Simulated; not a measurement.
Given:

NbC (rock salt)

```
NbC
1.0
    0.00000     2.24093     2.24093
    2.24093     0.00000     2.24093
    2.24093     2.24093     0.00000
C Nb
1 1
Direct
  0.00000   0.00000   0.00000
  0.50000   0.50000   0.50000
```

In this cell atom 1 (C, nearest neighbour Nb at 2.241 Å; its periodic images, 3.2 Å or more away, move with it) is moved by s along Cartesian [110], unit vector (0.707, 0.707, 0.000); all other atoms and the cell stay fixed.

All values below come from r2SCAN (plane waves to 500 eV, PAW, scalar-relativistic). k mesh 14×14×14 (Γ-centred), Fermi-Dirac smearing 0.05 eV. Energies are smeared free energies. With partly filled bands, energies and forces of such displacements shift with the k mesh and the smearing. NbC is run without spin polarisation. NbC was relaxed with its symmetry unable to fall. The zero of ΔE is the undisplaced structure.

The scan covers s from -0.220 to 0.220 Å in 11 points.

### Question
Is this a single well or a double well?

### Answer
A single well with its minimum at or next to zero displacement.

### Question
Is the energy the same for equal positive and negative displacements?

### Answer
Even: the same for both signs. With its periodic images moving along, the atom's site symmetry in this cell is m-3m.

### Question
What is the force constant k = d²E/ds² of this move at s = 0?

### Answer
9.98 eV/Å².

### Question
With two atoms in the cell this is the zone-centre optical mode. What wavenumber follows?

### Answer
505 cm⁻¹.

(For displaced atoms, the force is minus the slope of the energy, and its curvature is a force constant, which sets phonon frequencies.)
